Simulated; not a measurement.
Given:

Sc₂Si₂O₇:
```xyz
11
Lattice="3.2396 4.2445 0.0000 -3.2396 4.2445 0.0000 -1.0293 0.0000 4.5811" Properties=species:S:1:pos:R:3 pbc="T T T"
Sc     0.0000     5.8612     0.0000
Sc     0.0000     2.6277     0.0000
Si    -2.1938     4.2445     1.8659
Si     1.1645     4.2445     2.7153
O      0.8965     2.8962     3.6105
O     -1.9258     5.5927     0.9706
O     -1.9258     2.8962     0.9706
O      0.8965     5.5927     3.6105
O     -0.5146     0.0000     2.2906
O      0.3812     4.2445     1.2762
O     -1.4105     4.2445     3.3049
```

This is the PBEsol-relaxed structure. Tensor components refer to the Cartesian frame of this cell.

Question: All from the unnamed program at the PBEsol level (PAW), unless another level is named. Give the formation energy from the elements (no fitted shifts).

Answer: -3.21 eV/atom.

Question: Next, the electron effective mass?

Answer: 1.6, 1.8, 2.4 mₑ (principal values).

Question: What about the smallest direct gap on the standard path?

Answer: 4.59 eV.

Question: Predict the band gap.

Answer: 4.43 eV (indirect).

Question: Next, the conduction-band minimum?

Answer: at Y (k = 0.500, 0.500, 0.000 in fractions of the reciprocal vectors).

Space group C2/m. The first step of the workflow began from a Materials Project structure, measured or hypothetical; the Crystallography Open Database files this formula in space group No. 12, but the cells were not matched. Its standing as an ambient phase is unchecked. Symmetry was held in the PBEsol relaxation; whether a distortion lowers the energy is not shown. The run is not spin-polarised. The references are the lowest solids computed at this level, not always the standard phases (solids in place of the gases).

Potentials: the later of the program's two PAW sets.
